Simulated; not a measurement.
## LiB2C2: what changed settings do

The reference input for the program (plane-wave DFT with PAW):

```yaml
crystal:
  lattice:
    - [2.7146442891, 0.0, 0.0]
    - [-1.3573221445, 2.3509509166, 0.0]
    - [0.0, 0.0, 7.118053]
  atoms:
    - { symbol: Li, position: [0.0, 0.0, 0.5] }
    - { symbol: B, position: [0.33333333, 0.66666667, 0.749813] }
    - { symbol: B, position: [0.66666667, 0.33333333, 0.250187] }
    - { symbol: C, position: [0.33333333, 0.66666667, 0.258219] }
    - { symbol: C, position: [0.66666667, 0.33333333, 0.741781] }
basis:
  ecutwfc: 420
kpoints:
  mp_grid: { grid: [6, 6, 2] }
hamiltonian:
  xc: pbe
scf:
  occupations: { method: gaussian, width: 0.1 }
output:
  forces: true
  stress: true
  eigenvalues: true
```

Command:

```bash
dft run input.yaml --threads 1 --pin off --max-ram 1331MiB --backend cpu --events-out ev --progress --plain --runs-dir out
```

The run converges in 6 SCF iterations on 14 irreducible k-points: pressure 0.11 GPa, largest force 0.046 eV/Å, no gap.

These settings were drawn at random to show what each does; none of the numbers is a converged property of the crystal. Each trial's input is given as a difference from the reference's; energies are extrapolated to zero smearing where there is one, and pressure is positive in compression.

Problem. Trial 1 (origin moved):

```diff
 crystal:
   atoms:
-    - { symbol: Li, position: [0.0, 0.0, 0.5] }
-    - { symbol: B, position: [0.33333333, 0.66666667, 0.749813] }
-    - { symbol: B, position: [0.66666667, 0.33333333, 0.250187] }
-    - { symbol: C, position: [0.33333333, 0.66666667, 0.258219] }
-    - { symbol: C, position: [0.66666667, 0.33333333, 0.741781] }
+    - { symbol: Li, position: [0.303, 0.927, 0.956] }
+    - { symbol: B, position: [0.6363333333, 1.5936666667, 1.205813] }
+    - { symbol: B, position: [0.9696666667, 1.2603333333, 0.706187] }
+    - { symbol: C, position: [0.6363333333, 1.5936666667, 0.714219] }
+    - { symbol: C, position: [0.9696666667, 1.2603333333, 1.197781] }
-basis:
-  ecutwfc: 420
+basis: {}
 scf:
-  occupations: { method: gaussian, width: 0.1 }
+  occupations: { method: methfessel_paxton, width: 0.015 }
```

What happens?

Solution. The run converges in 10 SCF iterations on 14 irreducible k-points: energy 0.52 meV per atom above the reference, pressure 0.12 GPa, largest force 0.046 eV/Å, no gap.

Problem. Trial 2:

```diff
 kpoints:
-  mp_grid: { grid: [6, 6, 2] }
+  mp_grid: { grid: [5, 1, 1] }
 hamiltonian:
+  dispersion: d4
 scf:
-  occupations: { method: gaussian, width: 0.1 }
+  occupations: { method: cold, width: 0.054 }
+  mixing: { beta: 0.38, ndim: 2, preconditioner: kerker_dos, q_tf: 0.42 }
+  self_checks: high
+  max_iter: 92
```

What happens?

Solution. The run converges in 14 SCF iterations on 3 irreducible k-points: pressure -0.73 GPa, largest force 2.658 eV/Å, no gap. It warns that the mesh lowers the symmetry.

Wall-clock times with 5 atoms in the input: PBE single point (2 runs), 2.2 to 2.8 s each; PBE+D4 single point, 5.2 s. They ran on one thread (processor not recorded). This isn't a like-for-like benchmark. The program was a development build.
